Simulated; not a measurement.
A starting guess for Se:

```yaml
crystal:
  lattice:
    - [4.36620, 0.00000, 0.00000]
    - [-2.18310, 3.78124, 0.00000]
    - [0.00000, 0.00000, 4.95360]
  atoms:
    - { symbol: Se, position: [0.22540, 0.00000, 0.83333] }
    - { symbol: Se, position: [0.00000, 0.22540, 0.16667] }
    - { symbol: Se, position: [0.77460, 0.77460, 0.50000] }
```

### Question
What pressure and largest force component does the unnamed program at the PBE level (PAW) find here?

### Answer
2.8 GPa and 0.40 eV/Å.

### Question
Cell and atoms are relaxed under the start's symmetry. What changes?

### Answer
The volume grows by 9.5 % and the energy changes by -13 meV/atom; space group P3_121. Structure at the end of this first relaxation, on a coarse k-mesh:
```yaml
crystal:
  lattice:
    - [4.52808, 0.00000, 0.00000]
    - [-2.26404, 3.92143, 0.00000]
    - [0.00000, 0.00000, 5.04304]
  atoms:
    - { symbol: Se, position: [0.21846, 0.00000, 0.83333] }
    - { symbol: Se, position: [0.00000, 0.21846, 0.16667] }
    - { symbol: Se, position: [0.78154, 0.78154, 0.50000] }
```

The PBE relaxation kept the symmetry of its start. A crystal of weakly bound chains computed without a dispersion correction: the cell and the soft elastic constants depend strongly on that.

Potentials: the later of the program's two PAW sets.
